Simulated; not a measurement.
Data:

Relaxed YN (rock salt):

```
YN
1.0
    0.00000     4.90605     4.90605
    2.45302     0.00000     2.45302
    2.45302     2.45302     0.00000
N Y
2 2
Direct
  0.00000   0.00000   0.00000
  0.50000   0.00000   0.00000
  0.25000   0.50000   0.50000
  0.75000   0.50000   0.50000
```

Scan: atom 1 (N, nearest neighbour Y at 2.453 Å; its periodic images, 3.5 Å or more away, move with it) is displaced along Cartesian [111], direction (0.577, 0.577, 0.577) in Cartesian axes, by s. The other atoms stay.

Calculation: PBE (plane waves to 420 eV, PAW, scalar-relativistic). k mesh 9×9×9 (Γ-centred), Fermi-Dirac smearing 0.05 eV. E stands for the smeared free energy. The PAW data are the program's earlier set. YN is run without spin polarisation. YN was relaxed with its symmetry unable to fall. ΔE is measured from the undisplaced structure.

The scan covers s from -0.490 to 0.490 Å in 11 points.

Q: Is this a single well or a double well?

A: A single well with its minimum at or next to zero displacement.

Q: Is the energy the same for equal positive and negative displacements?

A: Even: the same for both signs. With its periodic images moving along, the atom's site symmetry in this cell is -3m.

Q: What is the force constant k = d²E/ds² of this move at s = 0?

A: 4.56 eV/Å².

(For displaced atoms, the force is minus the slope of the energy, and its curvature is a force constant, which sets phonon frequencies.)
